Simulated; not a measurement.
Relaxed candidate structures of BaS:

A. F-43m (No. 216), cF8, zinc blende type; a = b = c = 6.936 Å, α = β = γ = 90.00°; S 4d (0.750, 0.750, 0.750); Ba 4a (0.000, 0.000, 0.000)

B. Pm-3m (No. 221), cP2, CsCl type; a = b = c = 3.7694 Å, α = β = γ = 90.00°; Ba 1a (0.000, 0.000, 0.000); S 1b (0.500, 0.500, 0.500)

C. Fm-3m (No. 225), cF8, rock salt type; a = 6.3315 Å, b = 6.3315 Å, c = 6.3315 Å, α = 90.00°, β = 90.00°, γ = 90.00°; Ba 4a (0.000, 0.000, 0.000); S 4b (0.500, 0.500, 0.500)

Rank these by energy per atom (lowest first), as PBEsol (plane waves to 420 eV, PAW, scalar-relativistic) gives it.

C (reference, the lowest of the structures calculated here), B (+155 meV/atom), A (+280 meV/atom)

Give each candidate's band gap.

No candidate is metallic. A: 2.67 eV (no spin-orbit coupling); B: 1.38 eV (no spin-orbit coupling); C: 2.04 eV (no spin-orbit coupling).

Each run could gain symmetry but not lose that of its start, so entries can be saddle points. From databases, or of a type measured for this composition: Fm-3m, cF8, rock salt type; the others are generated cells (placed on structure types, drawn at random, substituted or restacked) that were not matched to a known phase here. Energies are at zero temperature and pressure, without zero-point motion. No spin polarisation in the result.
